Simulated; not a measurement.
A starting guess for GaIr:

```yaml
crystal:
  lattice:
    - [2.68472, 0.00000, 0.00000]
    - [0.00000, 2.68472, 0.00000]
    - [0.00000, 0.00000, 3.51891]
  atoms:
    - { symbol: Ga, position: [0.50000, 0.50000, 0.50000] }
    - { symbol: Ir, position: [0.00000, 0.00000, 0.00000] }
```

What pressure does the unnamed program at the PBEsol level (PAW) find here?

28.4 GPa.

Cell and atoms are relaxed under the start's symmetry. What changes?

The volume grows by 8.6 % and the energy changes by -185 meV/atom; space group P4/mmm. Structure at the end of this first relaxation, on a coarse k-mesh:
```yaml
crystal:
  lattice:
    - [2.96564, 0.00000, 0.00000]
    - [0.00000, 2.96564, 0.00000]
    - [0.00000, 0.00000, 3.13150]
  atoms:
    - { symbol: Ga, position: [0.50000, 0.50000, 0.50000] }
    - { symbol: Ir, position: [0.00000, 0.00000, 0.00000] }
```

The cell is a constructed one: a structure type filled with these elements; the Crystallography Open Database files this formula in space group No. 221, but the cells were not matched. Its standing as an ambient phase is unchecked. The cell lies within 0.15 Å of space group Pm-3m (CsCl type), so the lower symmetry may be a remainder of the relaxation. The cell was relaxed with PBEsol under the symmetry of its start; of distortions, only those at the zone centre were tested. The run is not spin-polarised. Scalar-relativistic: spin–orbit coupling is off unless named, which matters more the heavier the elements.

Potentials: the earlier of the program's two PAW sets. The files were generated under PBE; for other functionals the program regenerates the frozen cores, and for LDA and PBEsol the local potential too.
